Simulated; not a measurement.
Task: Name crystals whose computed values (the unnamed program at the PBE+D3(BJ) level (PAW)) fall in these windows: gap (eV) 1.1 to 1.4; electron conductivity mass (mₑ) 0.26 to 0.34.

Result: 

```csv
crystal,gap (eV),electron conductivity mass (mₑ)
"GeS, Pnma (Ge on 4c, S on 4c)",1.22,0.29
```
Others may fit too.

The cell was relaxed under the symmetry of its start. Spin–orbit coupling is left out wherever it is not named.

Potentials: the later of the program's two PAW sets.
